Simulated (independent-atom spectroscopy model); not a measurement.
Simulated ion backscattering from a thin film (Rutherford cross sections with L'Ecuyer screening, mean atomic weights, no energy loss or resonances); ideal resolution, and atoms about as light as the ion give no peak. Conditions: 2 MeV ⁴He ions, scattering angle 165°.

Question: Which composition gives this spectrum?

```
energy (keV)  relative intensity
         512                0.44
        1683                49.1
        1852               100.0
```

In this model the signal per atom, relative to the largest, is 0.00445 for the peak at 512, 0.246 for the peak at 1683, 1.00 for the peak at 1852.

A. Zr₂Tl₂C
B. Zr₂Tl₃C
C. Zr₂TlC₂
D. Zr₂TlC

Answer: D. Assignments: 512 C, 1683 Zr, 1852 Tl. Intensity over signal per atom gives C 0.44/0.00445 ≈ 100, Zr 49.1/0.246 ≈ 200, Tl 100.0/1.00 ≈ 100, in the ratio 1 : 2 : 1.
